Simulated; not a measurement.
Ta$_{2}$N:
```yaml
crystal:
  lattice:
    - [5.26420, 0.00000, 0.00000]
    - [-2.63210, 4.55893, 0.00000]
    - [0.00000, 0.00000, 4.91126]
  atoms:
    - { symbol: Ta, position: [0.66704, 0.66704, 0.75262] }
    - { symbol: Ta, position: [0.33296, 0.33296, 0.24738] }
    - { symbol: Ta, position: [0.33296, 0.00000, 0.75262] }
    - { symbol: Ta, position: [0.66704, 0.00000, 0.24738] }
    - { symbol: Ta, position: [0.00000, 0.33296, 0.75262] }
    - { symbol: Ta, position: [0.00000, 0.66704, 0.24738] }
    - { symbol: N, position: [0.66667, 0.33333, 0.50000] }
    - { symbol: N, position: [0.33333, 0.66667, 0.50000] }
    - { symbol: N, position: [0.00000, 0.00000, 0.00000] }
```

Relaxed with PBEsol. Special points in fractions of this cell's reciprocal vectors: Γ (0.000, 0.000, 0.000); M (0.500, 0.000, 0.000); K (0.333, 0.333, 0.000); A (0.000, 0.000, 0.500); L (0.500, 0.000, 0.500); H (0.333, 0.333, 0.500); H2 (0.333, 0.333, -0.500).

Q: List the band energies nearest the Fermi level at these points for PBEsol (plane waves, PAW).

A: In eV from the Fermi level; about four levels below and three above (degenerate sets whole), none deeper than 8.9 eV; points with the same levels are listed once.

```json
[
 {"k": "Γ", "below": "-0.48 -0.48 -0.38 -0.13 -0.13", "above": "0.71 0.71 1.75 1.75"},
 {"k": "M", "below": "-2.38 -2.12 -2.01 -1.42", "above": "0.37 0.57 0.94"},
 {"k": "K", "below": "-2.91 -2.91 -1.88 -1.88 -1.59", "above": "0.74 0.74 1.15"},
 {"k": "A", "below": "-1.76 -1.76 -1.42 -1.42 -1.00", "above": "0.62 0.62 0.82"},
 {"k": "L", "below": "-1.32 -1.26 -0.76 -0.11", "above": "0.14 0.16 0.68"},
 {"k": "H", "below": "-1.45 -1.45 -0.50 -0.50", "above": "0.79 0.88 1.38 1.38"}
]
```

Space group P-31m. The first step of the workflow began from a Materials Project structure, measured or hypothetical; the Crystallography Open Database copy checked does not list it. Whether it is the stable phase at ambient conditions was not checked. The cell was relaxed with PBEsol under the symmetry of its start; its stability against distortions is not shown here. The run is not spin-polarised. With an odd number of electrons in the cell and no spin polarisation, the count alone makes it a metal. Scalar-relativistic: spin–orbit coupling is off unless named, which matters more the heavier the elements.

Potentials: the earlier of the program's two PAW sets. The files were generated under PBE; for other functionals the program regenerates the frozen cores, and for LDA and PBEsol the local potential too.
